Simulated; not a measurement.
An input:

Input:
```yaml
crystal:
  lattice:
    - [3.6178008408, 0.0, 0.0]
    - [-1.8089004204, 3.133107434, 0.0]
    - [0.0, 0.0, 46.0]
  periodic: [true, true, false]
  atoms:
    - { symbol: As, position: [0.3333333333, 0.6666666667, 0.3921328228] }
    - { symbol: Si, position: [0.6666666667, 0.3333333333, 0.4163543467] }
    - { symbol: As, position: [0.6666666667, 0.3333333333, 0.4675110475] }
    - { symbol: Mo, position: [0.0, 0.0, 0.5] }
    - { symbol: As, position: [0.6666666667, 0.3333333333, 0.5324889525] }
    - { symbol: Si, position: [0.6666666667, 0.3333333333, 0.5836456533] }
    - { symbol: As, position: [0.3333333333, 0.6666666667, 0.6078671772] }
kpoints:
  mp_grid: { grid: [12, 12, 1] }
basis: { xc_grid: 2 }
hamiltonian:
  xc: pbe
  pseudopotentials: { kind: paw }
scf:
  occupations: { method: gaussian, width: 0.01 }
relax:
  f_tol: 0.002
  max_steps: 80
  cell: { stress_2d_tol: 0.01 }
output:
  eigenvalues: true
```

Task: How many symmetry operations and irreducible k-points will the run report?

Result: 12 operations, 19 of 144 k-points.

Task: With a cutoff of 420 eV, how many plane waves at Γ?

Result: 10053.

It took around 4 core-minutes (rough) on shared server cores.

Space group P-6m2 (MA2Z4 (prismatic core, outer Z over the empty site)-type). The layer was typed in or built on a layer type; whether it exists free-standing was not checked. The PBE relaxation kept the symmetry of its start; its stability against distortions is not shown here. No spin polarisation was allowed.

Potentials: the later of the program's two PAW sets.

The program is a plane-wave DFT code.
